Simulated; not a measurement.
**Bi$_{2}$TeSe$_{2}$: computed property card**

Bi₂TeSe₂:
```
Bi2TeSe2
1.0
    2.14080     1.23599    10.51905
   -2.14080     1.23599    10.51905
    0.00000    -2.47198    10.51905
Bi Te Se
2 1 2
Direct
  0.40109   0.40109   0.40109
  0.59891   0.59891   0.59891
  0.00000   0.00000   0.00000
  0.78220   0.78220   0.78220
  0.21780   0.21780   0.21780
```

Space group R-3m (No. 166); conventional cell a = b = 4.2816 Å, c = 31.5572 Å, α = β = 90.00°, γ = 120.00°.

Method: PBE in a plane-wave PAW code. Structure relaxed to zero pressure with the same functional. Other levels are named where they apply.

**Cell and energy**

Volume per atom: 33.40 Å³
Density: 7.00 g/cm³
Formation energy from the elements (no fitted shifts): -0.31 eV/atom

**Electronic structure**

* **Band gap**: 0.90 eV (indirect)
* **Valence-band maximum**: off the standard path, at k = (0.339, 0.448, 0.448) in fractions of the reciprocal vectors
* **Conduction-band minimum**: at Γ
* **Smallest direct gap on the standard path**: 0.97 eV
* **Electron effective mass**: 0.091, 0.091, 2.6 mₑ (principal values)
* **Hole effective mass**: 0.48, 0.96, 1.5 mₑ (principal values)

The first step of the workflow began from a Materials Project structure, measured or hypothetical; the Crystallography Open Database files this formula in space group No. 166, but the cells were not matched. Whether it is the stable phase at ambient conditions was not checked. The PBE relaxation kept the symmetry of its start; whether a distortion lowers the energy is not shown. A crystal of weakly bound layers computed without a dispersion correction: the cell and the soft elastic constants depend strongly on that. The references are the lowest solids computed at this level, not always the standard phases. Scalar-relativistic: spin–orbit coupling is off unless named, which matters more the heavier the elements.

Potentials: the later of the program's two PAW sets.
